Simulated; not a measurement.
## Polymorphs of CoRu3

The calculation used DFT PBE, scalar-relativistic, plane waves, PAW. All cells share a 420 eV cutoff and Γ-centred k meshes spaced at most about 0.3 Å⁻¹ (about 0.25 or finer for metals, 2π included). Spin is collinear in cells that carry moments; the others ran without spin or lost their moments.

Energies over the elements count from the elements' standard structures at the same level, with no fitted energy shifts.

All energies are static (0 K, no zero-point motion). The comparison covers the computed candidates alone. A magnetic state wasn't ruled out in cells without spin, among them Pm-3m. Another magnetic order may lie lower.

Invented guesses were relaxed alike, and ends that match in structure, energy and magnetic state were merged. ΔE counts from the first row. Coordination counts all near atoms (those within 1.25 times the shortest distance at each site; a plus sign parts nearer from farther groups). The ends were matched against large subsets of the Crystallography Open Database and the Materials Project, so a missing match doesn't prove that a structure is unreported.

| # | reached from | type and space group | atoms | Å³/atom | coordination | ΔE (meV/atom) | gap on mesh (eV) | moments | in databases | checks |
| --- | --- | --- | --- | --- | --- | --- | --- | --- | --- | --- |
| 1 | Co and Ru ordered on hcp sites | P-6m2 (No. 187) | 4 | 13.1 | Co 12, Ru 12 | 0 | 0.00 | parallel, 1.4 μB | no match | no imaginary mode on a 3×3×1 q mesh |
| 2 | Cu3Au (L1_2) type (Pm-3m) | Cu3Au (L1_2), Pm-3m (No. 221) | 4 | 13.0 | Co 12, Ru 12 | 73 | 0.00 | none | no match | - |
| 3 | A15 type (Pm-3n) | A15, Pm-3n (No. 223) | 8 | 13.3 | Co 12, Ru 2+12 | 320 | 0.00 | none | no match | - |

The lowest: Space group P-6m2 (No. 187), hexagonal, a = 2.693 Å, c = 8.368 Å. Around Co lie 6 Ru at 2.57 Å and 6 Co at 2.69 Å; Ru on a site of symmetry 3m has 3 Co at 2.57 Å and 9 Ru at 2.64–2.69 Å; Ru on a site of symmetry -6m2 has 12 Ru at 2.64–2.69 Å. Its energy over the elements is +0.08 eV/atom. The separate elements lie lower, so it is unstable against them. An observed structure of this formula, if there is one, may be missing.

```
CELL_PARAMETERS angstrom
2.69330 0.00000 0.00000
-1.34665 2.33247 0.00000
0.00000 0.00000 8.36807
ATOMIC_POSITIONS crystal
Co 0.66667 0.33333 0.50000
Ru 0.33333 0.66667 0.74496
Ru 0.33333 0.66667 0.25504
Ru 0.66667 0.33333 0.00000
```

The second: Space group Pm-3m (No. 221), cubic, a = 3.733 Å. Co has 12 Ru at 2.64 Å; Ru is surrounded by 4 Co at 2.64 Å and 8 Ru at 2.64 Å. Counting all near atoms, the first and the second both have Co 12, Ru 12. Shaken at random and relaxed again, row 1 came back. Cells without such a test can be saddle points. Some structure types and database cells were kept out of the candidates from the start, so a known form may be missing.
